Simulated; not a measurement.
The relaxed structure here is a generated cell of Nb: the first start was made by placing the elements on the sites of a structure type, and the end was not matched to a known phase here, so it may be hypothetical. Known forms of Nb include space group No. 229.

A relaxed structure of Nb. These are PBEsol (plane waves to 420 eV, PAW, scalar-relativistic) values and carry that method's errors.

```cif
data_Nb6
_chemical_formula_sum 'Nb6'
_space_group_name_H-M_alt 'P 1'
_space_group_IT_number 1
_cell_length_a 4.69777
_cell_length_b 8.25270
_cell_length_c 2.73635
_cell_angle_alpha 90.000
_cell_angle_beta 90.000
_cell_angle_gamma 90.000
loop_
_space_group_symop_operation_xyz
  'x, y, z'
loop_
_atom_site_label
_atom_site_type_symbol
_atom_site_fract_x
_atom_site_fract_y
_atom_site_fract_z
_atom_site_occupancy
Nb1 Nb 0.50000 0.50000 0.01340 1
Nb2 Nb 0.00000 0.00000 0.98660 1
Nb3 Nb 0.00000 0.67105 0.64317 1
Nb4 Nb 0.50000 0.17105 0.35683 1
Nb5 Nb 0.50000 0.82895 0.35683 1
Nb6 Nb 0.00000 0.32895 0.64317 1
```

Question: Find the space group and the Wyckoff positions (tolerance 0.01 Å).

Answer: Space group Pmmn, origin choice 1 (No. 59); a = 4.698 Å, b = 8.253 Å, c = 2.736 Å, α = β = γ = 90.00°

| atom | site | symmetry | x | y | z |
|---|---|---|---|---|---|
| Nb | 2a | mm2 | 0.0000 | 0.0000 | 0.9866 |
| Nb | 4e | m.. | 0.0000 | 0.3290 | 0.6432 |

Question: Give the shortest distances between elements (the closest pairs, up to four, under 3.6 Å).

Answer: Nb–Nb 2.74 Å.

The volume per atom is 17.68 Å³. The band gap comes out as zero (metallic) and the density of states at the Fermi level is about 1.1 states/eV/atom (0.05 eV Fermi–Dirac broadening, 10×6×17 k-mesh).

No spin polarisation in the result.

The run could not lose the symmetry of its start, so the end can be a saddle point.

It was reached from a disturbed copy of a P6/mmm (No. 191) cell, against which it lies -0.12 eV/atom.
